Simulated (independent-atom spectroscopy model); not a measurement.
# X-ray reflectivity of Cr / Nb / Si

Model calculation of the specular X-ray reflectivity by Parratt recursion with Névot-Croce roughness and Henke factors; no beam divergence or background; θ is the grazing angle of incidence, not 2θ. Photon energy 17479.3 eV; layers from the top.

```tsv
layer	density (g/cm³)	thickness (nm)	roughness of its top (nm)
Cr	6.79	8.85	0.89
Nb	7.38	11.3	0.59
Si	2.33	substrate	0.45
```

```
θ (°)  log₁₀ R
 0.07    -0.01
 0.09    -0.01
 0.11    -0.02
 0.13    -0.03
 0.15    -0.06
 0.17    -0.19
 0.19    -1.32
 0.21    -1.07
 0.23    -1.13
 0.25    -1.92
 0.27    -2.49
 0.29    -1.85
 0.31    -1.95
 0.33    -2.63
 0.35    -3.56
 0.37    -2.56
 0.39    -2.46
 0.41    -2.80
 0.43    -3.97
 0.45    -3.62
 0.47    -3.09
 0.49    -3.13
 0.51    -3.61
 0.53    -5.07
 0.55    -3.85
 0.57    -3.55
 0.59    -3.68
 0.61    -4.21
 0.63    -5.01
 0.65    -4.27
 0.67    -4.07
 0.69    -4.21
 0.71    -4.67
 0.73    -4.95
 0.75    -4.62
 0.77    -4.52
 0.79    -4.68
 0.81    -5.07
 0.83    -5.22
 0.85    -5.01
 0.87    -4.94
 0.89    -5.08
 0.91    -5.32
 0.93    -5.43
 0.95    -5.36
 0.97    -5.37
 0.99    -5.50
 1.01    -5.67
 1.03    -5.74
 1.05    -5.71
```

The reflectivity stays below one half from 0.19° on. Away from its ends the grid shows 10 minima deeper than 0.02 in log₁₀ R, and log₁₀ R is -5.7 at 1.05°.
